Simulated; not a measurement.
Relaxed Sr(GaH)$_{2}$ (space group P-3m1):

```
Sr(GaH)2
1.0
    4.35174     0.00000     0.00000
   -2.17587     3.76872     0.00000
    0.00000     0.00000     4.57473
Sr Ga H
1 2 2
Direct
  0.00000   0.00000   0.00000
  0.33333   0.66667   0.46554
  0.66667   0.33333   0.53446
  0.33333   0.66667   0.09533
  0.66667   0.33333   0.90467
```

Computed with PBEsol (plane waves to 420 eV, PAW, scalar-relativistic). k mesh 7×7×6 (Γ-centred), Fermi-Dirac smearing 0.05 eV. With partly filled bands, energies and forces of such displacements shift with the k mesh and the smearing. Sr(GaH)2 was relaxed with its symmetry unable to fall.

One atom of the cell was then moved (with its periodic images), all else fixed, and the forces (eV/Å) came out as:

```json
[
 {"atom": "Sr1", "Fx": "1.095", "Fy": "1.280", "Fz": "0.867"},
 {"atom": "Ga2", "Fx": "-0.339", "Fy": "-0.217", "Fz": "-0.509"},
 {"atom": "Ga3", "Fx": "-0.239", "Fy": "-0.451", "Fz": "-0.473"},
 {"atom": "H4", "Fx": "-0.423", "Fy": "-0.254", "Fz": "0.161"},
 {"atom": "H5", "Fx": "-0.094", "Fy": "-0.358", "Fz": "-0.047"}
]
```

**Question.** Which atom was moved, and by which vector (Å)?

**Answer.** Sr1, by (-0.27, -0.27, -0.27), 0.46 Å in all.

(For displaced atoms, the force is minus the slope of the energy, and its curvature is a force constant, which sets phonon frequencies.)
